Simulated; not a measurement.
BAs:
```
CELL_PARAMETERS angstrom
      6.53308     0.00000     0.00000
      0.00000     3.37897     0.00000
      0.00000     0.00000     5.62078
ATOMIC_POSITIONS crystal
  B  0.16022 0.25000 0.40080
  B  0.33978 0.75000 0.90080
  B  0.83978 0.75000 0.59920
  B  0.66022 0.25000 0.09920
  As 0.83644 0.25000 0.39130
  As 0.66356 0.75000 0.89130
  As 0.16356 0.75000 0.60870
  As 0.33644 0.25000 0.10870
```

x, y and z are the axes in which the lattice vectors are written.

**Question.** Give the high-frequency dielectric tensor and the Born effective charge tensors of the independent atoms from DFPT, DFT-LDA with PAW potentials.

**Answer.** 
ε∞:
```
9.25  0.00  0.00
0.00  9.30  0.00
0.00  0.00  8.33
```
Z* of atom 1 (B), rows: field, columns: displacement, in e:
```
-0.22   0.00  -0.52
 0.00  -0.41   0.00
-0.25   0.00  -0.31
```
Z* of atom 5 (As), rows: field, columns: displacement, in e:
```
0.22  0.00  0.53
0.00  0.41  0.00
0.36  0.00  0.31
```

Space group Pnma. The start of the workflow was typed in or built on a structure type; neither database checked (COD, Materials Project) lists it. It is not the phase usual at ambient conditions (space group No. 216). Symmetry was held in the LDA relaxation; whether a distortion lowers the energy is not shown. The volume moved by 23 % from the start of the relaxation. Its formation energy is positive at this level, so the cell may be metastable or incomplete. Spin–orbit coupling is left out wherever it is not named.

Potentials: the earlier of the program's two PAW sets. The files were generated under PBE; for other functionals the program regenerates the frozen cores, and for LDA and PBEsol the local potential too.
